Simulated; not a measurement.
# Data sheet: LaAsO4 (DFT)

LaAsO₄:
```
LaAsO4
1.0
    6.83864     0.00000     0.00000
    0.00000     7.29899     0.00000
   -5.00686     0.00000     6.87349
La As O
4 4 16
Cartesian
 -0.13422   4.76592   1.95195
  1.96600   2.53307   4.92154
  4.46943   1.11643   1.48480
 -2.63765   6.18257   5.38869
  3.21275   4.82925   2.08937
 -1.38097   2.46974   4.78412
  1.12246   1.17975   1.34737
  0.70932   6.11924   5.52612
  2.06859   4.41590   3.29816
 -0.23681   2.88309   3.57533
  2.26662   0.76641   0.13858
 -0.43484   6.53259   6.73491
  4.15453   6.13359   2.68787
 -2.32275   1.16540   4.18562
  0.18068   2.48410   0.74887
  1.65110   4.81490   6.12462
 -0.36399   5.75290   4.25223
  2.19577   1.54609   2.62126
 -0.30766   2.10341   6.05801
  2.13944   5.19559   0.81548
  1.87621   0.02220   5.18450
 -0.04443   7.27679   1.68899
 -2.54786   3.67170   5.12574
  4.37964   3.62730   1.74775
```

Space group P2_1/c (No. 14); conventional cell a = 6.8386 Å, b = 7.2990 Å, c = 8.5037 Å, α = γ = 90.00°, β = 126.07°.

Method: plane-wave PAW PBE. Geometry: relaxed at this level of theory. Other levels are named where they apply.

### Cell and energy

```yaml
volume_per_atom: 14.30 Å³
density: 5.38 g/cm³
Formation energy from the elements (no fitted shifts): -226 kJ/mol-atom
```

### Electronic structure

```yaml
band_gap: 4.16 eV (indirect)
valence_band_maximum: at Y2 (k = 0.500, 0.000, 0.000 in fractions of the reciprocal vectors)
conduction_band_minimum: at Γ
smallest_direct_gap_on_the_standard_path: 4.26 eV
```

The workflow started from a Materials Project entry (that database holds measured and hypothetical structures alike); the Crystallography Open Database copy checked does not list it. Whether it is the stable phase at ambient conditions was not checked. Symmetry was held in the PBE relaxation; its stability against distortions is not shown here. The references are the lowest solids computed at this level, not always the standard phases (solids in place of the gases). Spin–orbit coupling is left out wherever it is not named.

Potentials: the later of the program's two PAW sets.
